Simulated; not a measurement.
A starting guess for Ba2YHO3:

```yaml
crystal:
  lattice:
    - [-2.19000, 2.19000, 6.85000]
    - [2.19000, -2.19000, 6.85000]
    - [2.19000, 2.19000, -6.85000]
  atoms:
    - { symbol: Y, position: [0.00000, 0.00000, 0.00000] }
    - { symbol: O, position: [0.00000, 0.50000, 0.50000] }
    - { symbol: H, position: [0.50000, 0.00000, 0.50000] }
    - { symbol: O, position: [0.16500, 0.16500, 0.00000] }
    - { symbol: O, position: [0.83500, 0.83500, 0.00000] }
    - { symbol: Ba, position: [0.35500, 0.35500, 0.00000] }
    - { symbol: Ba, position: [0.64500, 0.64500, 0.00000] }
```

Question: What pressure and largest force component does plane-wave PAW r²SCAN find here?

Answer: -3.1 GPa and 1.03 eV/Å.

Question: Cell and atoms are relaxed under the start's symmetry. What changes?

Answer: The volume shrinks by 4.5 % and the energy changes by -30 meV/atom; space group Immm. Structure at the end of this relaxation, on an 8×8×8 k-mesh:
```yaml
crystal:
  lattice:
    - [-2.18838, 2.08346, 6.87977]
    - [2.18838, -2.08346, 6.87977]
    - [2.18838, 2.08346, -6.87977]
  atoms:
    - { symbol: Y, position: [0.00000, 0.00000, 0.00000] }
    - { symbol: O, position: [0.00000, 0.50000, 0.50000] }
    - { symbol: H, position: [0.50000, 0.00000, 0.50000] }
    - { symbol: O, position: [0.16372, 0.16372, 0.00000] }
    - { symbol: O, position: [0.83628, 0.83628, 0.00000] }
    - { symbol: Ba, position: [0.34783, 0.34783, 0.00000] }
    - { symbol: Ba, position: [0.65217, 0.65217, 0.00000] }
```

The start of the workflow was typed in or built on a structure type; neither database checked (COD, Materials Project) lists it. Its anion order, with H beside Y in the Y–O planes and O at the apical sites, is assumed; other orders were not compared. Whether it is the stable phase at ambient conditions was not checked. The cell was relaxed with r²SCAN under the symmetry of its start; its stability against distortions is not shown here. The run is not spin-polarised. Spin–orbit coupling is left out wherever it is not named.

Potentials: the earlier of the program's two PAW sets. The files were generated under PBE; for other functionals the program regenerates the frozen cores, and for LDA and PBEsol the local potential too.
